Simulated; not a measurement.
Given:

ZnS:
```
CELL_PARAMETERS angstrom
      0.00000     2.67820     2.67820
      2.67820     0.00000     2.67820
      2.67820     2.67820     0.00000
ATOMIC_POSITIONS crystal
  Zn 0.00000 0.00000 0.00000
  S  0.75000 0.75000 0.75000
```

This is the PBEsol-relaxed structure.

Problem. All from PBEsol (plane waves, PAW), unless another level is named. Predict the hole effective mass, band 3 of 3 at the edge.

Solution. 0.18 along [100], 0.15 along [110], 0.14 along [111] (mₑ).

Problem. What about the hole effective mass, band 2 of 3 at the edge?

Solution. 0.66 along [100], 0.66 along [110], 1.4 along [111] (mₑ).

Problem. Predict the weight of the valence-edge state by species (Voronoi cells).

Solution. S 77 %, Zn 23 %.

Space group F-43m (zinc blende). Symmetry was held in the PBEsol relaxation.

Potentials: the earlier of the program's two PAW sets. The files were generated under PBE; for other functionals the program regenerates the frozen cores, and for LDA and PBEsol the local potential too.

Edges and masses are those of Kohn–Sham bands, whose gap is no quasiparticle gap.
